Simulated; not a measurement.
MgF2:
Space group P4₂/mnm (No. 136); a = b = 4.5551 Å, c = 3.0125 Å, α = β = γ = 90.00°

```tsv
atom	site	symmetry	x	y	z
Mg	2a	m.mm	0.0000	0.0000	0.0000
F	4f	m.2m	0.3030	0.3030	0.0000
```

Relaxed at zero pressure with LDA in a plane-wave PAW code.

Q: The volume is lowered by 9 % and shape and atoms relax at that volume. What pressure results, and how do the axes share the change?

A: 13.0 GPa; a -3.3 %, b -3.3 %, c -2.7 %; the energy rises by 35 meV/atom.

Q: The gap sampled on the k-mesh is 7.09 eV before. And after?

A: 7.78 eV.

Q: Give the new structure.

A: 
Space group P4₂/mnm (No. 136); a = b = 4.4059 Å, c = 2.9302 Å, α = β = γ = 90.00°

| atom | site | symmetry | x | y | z |
|---|---|---|---|---|---|
| Mg | 2a | m.mm | 0.0000 | 0.0000 | 0.0000 |
| F | 4f | m.2m | 0.3018 | 0.3018 | 0.0000 |

The phase is kept; no other phase was compared at this pressure.

Space group P4_2/mnm (rutile). Symmetry was held in the LDA relaxation.

Potentials: the later of the program's two PAW sets.
